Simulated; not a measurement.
With the unnamed program at the PBE level (PAW), NiO in the nearly rock salt structure (R-3m) relaxes to a = 2.972 Å, c = 7.231 Å. Ni has 6 nearest neighbours from 2.10 Å (octahedral); O has 6 nearest neighbours from 2.10 Å (octahedral). Against the elements it lies at -0.61 eV/atom, with no fitted shifts.

It is gapped at this level: 0.94 eV (indirect). Electrons at the band edge weigh 0.90, 0.97, 0.97 mₑ (principal values). The hole mass is 0.61, 1.0, 8.0 mₑ (principal values). The magnetic state found is antiferromagnetic.

The bulk modulus is 193 GPa.

The cell lies within 0.08 Å of space group Fm-3m (rock salt), so the lower symmetry may be a remainder of the relaxation or due to the spin order. Symmetry was held in the PBE relaxation, as lowered by the spin order. The final state is antiferromagnetic, chosen from 5 collinear starts compared on coarse meshes (ties went to the first, and starts can fall back to one state), not a proven ground state. Textbook magnetic order: antiferromagnetic. No Hubbard U is applied. The references are the lowest solids computed at this level, not always the standard phases (solids in place of the gases).

Potentials: the earlier of the program's two PAW sets.
